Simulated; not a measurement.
An unnamed-code run. Input:

Unnamed-code input:
```yaml
crystal:
  lattice:
    - [3.5011977674, 0.0, 0.0]
    - [-1.7505988837, 3.0321262102, 0.0]
    - [0.0, 0.0, 5.4569821265]
  atoms:
    - { symbol: Lu, position: [0.3333333333, 0.6666666667, 0.75] }
    - { symbol: Lu, position: [0.6666666667, 0.3333333333, 0.25] }
kpoints:
  mp_grid: { grid: [13, 13, 8] }
hamiltonian:
  xc: r2scan
  pseudopotentials: { kind: paw }
scf:
  occupations: { method: gaussian, width: 0.1 }
relax:
  f_tol: 0.01
  max_steps: 60
  cell: { stress_tol: 0.008 }
output: { eigenvalues: true }
```

Output (shortened):

```
Relaxation: its limit of steps is 60 (relax.max_steps)
Pseudopotentials: kind: paw
Pseudopotential: Lu, paw, valence charge 25
Functional definition: r2SCAN
Crystal: 2 atoms, lattice volume = 57.932 Å³
Basis set: ecut = 500 eV, 1459 PW (Γ), exchange–correlation on 108×108×160 points (64 copies of the dense FFT grid, shifted against one another)
Bands: 30, of which v1, the nominal top of the filled ones, is band 25 counted from 1 (24 counted from 0)
Symmetry: 24 space group operations
Space group: P63/mmc (ITA 194), of the structure as read, at distance tolerance 3.9e-5 Å
k-points: 105 of 1352
PAW frozen core: Lu, regenerated for the run's functional
Initial wavefunctions: pseudopotential atomic-orbital guess
Eigensolver: davidson
Functional: x = r2scan, c = r2scan; τ floored in thin density (d = 2e-4 eV/Å³)
all-band conjugate gradients solve this SCF's bands
SCF 1, on 30 bands, converged in 7 iterations: F = -29487.401263 eV; the run's SCF on all bands comes behind
Crystal: 2 atoms, lattice volume = 57.932 Å³
Bands: 31, of which v1, the nominal top of the filled ones, is band 25 counted from 1 (24 counted from 0)
Initial density: handed on by an earlier stage of this run
SCF 2 converged in 2 iterations: F = -29487.401263 eV  dr2 = 1.25e-8
relax step   1: F+E_penalty+E_count = -29487.40126318 eV  Δ(F+E_penalty+E_count) = +0.000e0 eV  max|allowed force component| = 7.170e-17 eV/Å  Δτ_max = 0.0000 Å  P = +0.062 GPa  Ω = 57.932 Å³  (9 SCF iters, dr2 threshold 1.00e-7 eV, accepted)
density extrapolation: transplant  |δρ|_rms = 1.916e-2 e/Å³  SAD shift = 3.649e-3 e/Å³
Crystal: 2 atoms, lattice volume = 58.019 Å³
Initial wavefunctions: those handed on with the density
SCF 3 converged in 5 iterations: F = -29487.401266 eV  dr2 = 1.27e-8
relax step   2: F+E_penalty+E_count = -29487.40126641 eV  Δ(F+E_penalty+E_count) = -3.232e-6 eV  max|allowed force component| = 1.318e-16 eV/Å  Δτ_max = 0.0000 Å  P = -0.013 GPa  Ω = 58.019 Å³  energy of the carried Pulay correction = -2.057e-5 eV  (5 SCF …
density extrapolation: transplant  |δρ|_rms = 1.916e-2 e/Å³  SAD shift = 5.501e-4 e/Å³
Crystal: 2 atoms, lattice volume = 58.004 Å³
SCF 4 converged in 5 iterations: F = -29487.401271 eV  dr2 = 4.28e-10
relax step   3: F+E_penalty+E_count = -29487.40127063 eV  Δ(F+E_penalty+E_count) = -4.225e-6 eV  max|allowed force component| = 7.401e-17 eV/Å  Δτ_max = 0.0000 Å  P = -0.001 GPa  Ω = 58.004 Å³  energy of the carried Pulay correction = -1.709e-5 eV  (5 SCF …
Crystal: 2 atoms, lattice volume = 58.004 Å³
Initial wavefunctions: pseudopotential atomic-orbital guess (no wavefunctions were taken with the density)
SCF 5 converged in 7 iterations: F = -29487.401286 eV  dr2 = 2.12e-13
relax step   4: F+E_penalty+E_count = -29487.40128632 eV  Δ(F+E_penalty+E_count) = -1.569e-5 eV  max|allowed force component| = 6.708e-17 eV/Å  Δτ_max = 0.0000 Å  P = -0.001 GPa  Ω = 58.004 Å³  stress off target by 3.75e-3 GPa  SCF on the basis re-selected at …
SCF converged after 7 iterations
Free energy (F): -29487.401286 eV
Harris-Foulkes:  -29487.401286 eV  (|F-HF|=1.09e-11)
Internal energy: -29487.384265 eV  (E = F + TS)
E sigma→0 (E₀):  -29487.392776 eV
Entropy (-TS):   -0.017022 eV (-8.511 meV/atom)
Fermi energy:    13.694428 eV
--- Per-component energies (eV) ---
  E_band       = -28.172473
  E_kinetic    = 836.873270
  E_local      = -13447.791356  (includes V_loc(G=0)·N_el)
  E_nonlocal   = 1140.576693
  E_hartree    = 5634.102911
  E_xc         = -427.453169
  E_vxc        = -582.199623  (∫ρ·V_xc dr)
  E_paw        = -14767.618800  (= ΣΔE_a)
  E_vpaw       = 724.323436  (= ΣTr[D̂ρ^β])
  E_aug_tail   = 0.000026  (compensation charges beyond the density's cutoff)
  E_vtau       = 31.839325  (kinetic-family band-sum trace: ∫τ·v_τ [+ j·A + Jᵃ·Aᵃ] dr)
  E_ewald      = -8457.428886
  E_core_change = 1.355046  (= ΣΔE_core)
  E_smearing   = -0.017022  (= −TS)
  E_closure    = 0.000000  (closes the sum)
  Σ components = -29487.401286   (vs F -29487.401286, Δ=0.00e0)
--- Forces (eV/Å), atoms counted from 1 ---
  atom   1  Lu     0.00000000     0.00000000     0.00000000
  atom   2  Lu     0.00000000     0.00000000     0.00000000
  max |Σ_I F_I| component: 3.70e-17 eV/Å
--- Stress (GPa, compression-positive) ---
        0.000216       0.000000       0.000000
        0.000000       0.000216       0.000000
        0.000000       0.000000      -0.003745
  P = ⅓ Tr σ = -0.0011 GPa (-0.011 kbar)
  The stress holds the Pulay correction. Without it, at fixed plane waves, as pw.x and ABINIT print it: P = -0.0386 GPa
  The stress includes an estimate of the error left by incomplete SCF convergence (largest component  0.0000 GPa …
--- Band table (eV; the first three rows and the last of 105) ---
  k-point 0: bands = ["-44.0954", "-44.0557", "-14.4326", "-13.9790", "-13.9790", "-13.8916", "-13.8916", "-13.8627", "7.4004", "8.7118", "8.7226", "8.7311", "8.7550", "8.7550", "8.7614", "8.7614", "8.7737", "8.7737", "8.7805", "8.8061", "8.8061", "8.8265", …
  k-point 1: bands = ["-44.0939", "-44.0573", "-14.4120", "-13.9757", "-13.9757", "-13.8950", "-13.8950", "-13.8856", "7.5225", "8.7078", "8.7282", "8.7291", "8.7461", "8.7461", "8.7674", "8.7674", "8.7731", "8.7731", "8.7799", "8.8104", "8.8104", "8.8267", …
  k-point 2: bands = ["-44.0896", "-44.0616", "-14.3531", "-13.9663", "-13.9663", "-13.9504", "-13.9045", "-13.9045", "7.8790", "8.7041", "8.7209", "8.7386", "8.7386", "8.7404", "8.7557", "8.7557", "8.7772", "8.7884", "8.7884", "8.8164", "8.8164", "8.8272", …
  k-point 104: bands = ["-44.0563", "-44.0563", "-14.3140", "-14.3140", "-14.1601", "-14.1601", "-13.9564", "-13.9564", "8.7483", "8.7483", "8.7533", "8.7533", "8.7571", "8.7571", "8.7652", "8.7652", "8.7763", "8.7763", "8.7821", "8.7821", "8.8066", "8.8066", …
  band table: 31 of 31 bands, residual norms ≤ 1.0e-3 eV
--- Relaxed structure (3 steps of the walk, 3 accepted, 1 SCFs on fresh bases) ---
  F+E_penalty+E_count = -29487.40128632 eV   max|allowed force component| = 6.708e-17 eV/Å   (the final SCF, on the basis selected at the relaxed cell)
to start a new deck from the relaxed geometry:
  cell:  # Å, volume = 58.0039 Å³
    - [3.5038733433759077, 0.0, 0.0]
    - [-1.7519366716879539, 3.034443327006652, 0.0]
    - [0.0, 0.0, 5.455440037079651]
  atoms:
    - { symbol: Lu, position: [0.3333333333333333, 0.6666666666666666, 0.7499999999999999] }
    - { symbol: Lu, position: [0.6666666666666666, 0.3333333333333333, 0.24999999999999997] }
```

Cost: very roughly 70 core-seconds on shared cores.

Space group P6_3/mmc (hcp (Mg type)). The r²SCAN relaxation kept the symmetry of its start. Spin–orbit coupling is left out wherever it is not named.

Potentials: the later of the program's two PAW sets.

The unnamed code is a plane-wave DFT program.
